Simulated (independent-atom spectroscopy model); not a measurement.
**Angle-resolved photoemission from 3.7 nm TiN on Si**

Calculated: angle-resolved photoelectron peak ratio of a uniform film on a substrate, with effective attenuation lengths from TPP-2M inelastic mean free paths (nominal band gaps) corrected for elastic scattering by the single-scattering albedo, Dirac-Hartree-Slater cross sections, magic-angle geometry in the dipole approximation. Angles are from the surface normal. Film TiN (5.08 g/cm³) on Si (2.33 g/cm³), photon energy 5414.7 eV, peaks Ti 1s (film) and Si 1s (substrate).

Attenuation lengths: 0.826 nm for the film peak in the film, 4.92 nm for the substrate peak in the film and 6.42 nm in the substrate.

The ratio is R = R∞·[1 − exp(−d/(L_f cos θ))]/exp(−d/(L_s cos θ)), with L_f and L_s the first two lengths and R∞ = 0.6014 the ratio of the bulk signals, which holds the third.

| emission angle (°) | film/substrate ratio |
| --- | --- |
| 0 | 1.26 |
| 10 | 1.28 |
| 20 | 1.33 |
| 30 | 1.43 |
| 40 | 1.60 |
| 45 | 1.74 |
| 50 | 1.94 |
| 55 | 2.23 |
